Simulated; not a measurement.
YTlF: balancing the decomposition

All numbers below come from DFT PBE, scalar-relativistic, plane waves, PAW. Settings: cutoff 420 eV, Γ-centred meshes spaced at most about 0.3 Å⁻¹, and about 0.25 Å⁻¹ or finer for metals (2π included), Gaussian smearing. No spin polarisation.

Energies over the elements count from the elements' standard structures at the same level (F₂ as a molecule), with no fitted energy shifts.

All energies are static (0 K, no zero-point motion). These runs have no spin–orbit coupling, which can matter for Tl. In YTlF P4/mmm an odd number of electrons in the primitive cell allows no gap without spin; a larger cell or a magnetic state could open one. A magnetic state wasn't ruled out in cells without spin, among them YTlF P4/mmm.

A trial structure of YTlF (reached from: ordered mixture on the cation sites of antifluorite, changed on relaxing; relaxed: space group P4/mmm (No. 123), a = 3.365 Å, c = 6.312 Å) has a formation energy of -1.484 eV/atom. At its composition the lowest mixture among the elements and 10 reference phases computed alike (others may be missing) consists of these:

| phase | source | ΔE_f (eV/atom) |
| --- | --- | --- |
| YF3 (Pnma) | COD | -4.114 |
| YTl (Pm-3m) | COD | -0.379 |
| Y3Tl5 (Cmcm) | Materials Project | -0.323 |

Problem. Write the balanced decomposition and find its energy per atom, per formula unit and per mole of formula units.

Solution. Balancing Y, Tl and F gives 6 YTlF → 2 YF3 + YTl + Y3Tl5. The left side holds 18 atoms, and the products take 8/18 (YF3), 2/18 (YTl) and 8/18 (Y3Tl5) of them. The mixture therefore lies at 8/18 × (-4.114) + 2/18 × (-0.379) + 8/18 × (-0.323) = -2.014 eV/atom. The reaction energy is -2.014 − (-1.484) = -0.530 eV/atom. Times 3 atoms that is -1.590 eV per YTlF, and times 96.485 it is -153 kJ per mole of YTlF. Decomposition is downhill, so the trial structure is unstable against this mixture.
